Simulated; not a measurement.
# Co2Ge and its competing phases

The calculation used DFT PBE, scalar-relativistic, plane waves, PAW. All cells share a 420 eV cutoff and Γ-centred k meshes spaced about 0.3 Å⁻¹ or finer (0.25 for metals, 2π included). Spin is collinear in cells that carry moments; the others ran without spin or lost their moments.

The zero of energy is the elements' standard structures at the same level; no fitted shifts are applied.

These are static total energies at zero pressure. The magnetic state reached may not be the lowest.

The competitors are the elements and 3 reference phases of this chemical system (from databases or known types: Co2Ge, Co3Ge2, CoGe), relaxed at the same level; other known phases may be missing.

The candidate was reached from: random cell.

```yaml
crystal:
  lattice:
    - [0.00000, 2.73793, 2.73793]
    - [2.73793, 0.00000, 2.73793]
    - [2.73793, 2.73793, 0.00000]
  atoms:
    - { symbol: Ge, position: [0.50000, 0.50000, 0.50000] }
    - { symbol: Co, position: [0.00000, 0.00000, 0.00000] }
    - { symbol: Co, position: [0.75000, 0.75000, 0.75000] }
```

Problem. Into what would it decompose?

Solution. Its formation energy is 0.058 eV/atom. The lowest competing mixture at this composition is this:

| phase | space group | source | share of atoms | ΔE_f (eV/atom) |
| --- | --- | --- | --- | --- |
| Co | - | element | 0.3333 | -0.0005 |
| CoGe | C2/m (No. 12) | Materials Project | 0.6667 | -0.205 |

The lowest database cell of Co (-0.0005) lies slightly below the reference, hence the non-zero entry.

The mixture lies at -0.137 eV/atom, and the candidate lies 195 meV/atom above it. The candidate matches no cell in the subsets of the Crystallography Open Database and the Materials Project at hand. It is metastable at best. Phonons aren't part of this comparison. It carries parallel moments up to 1.3 μB.
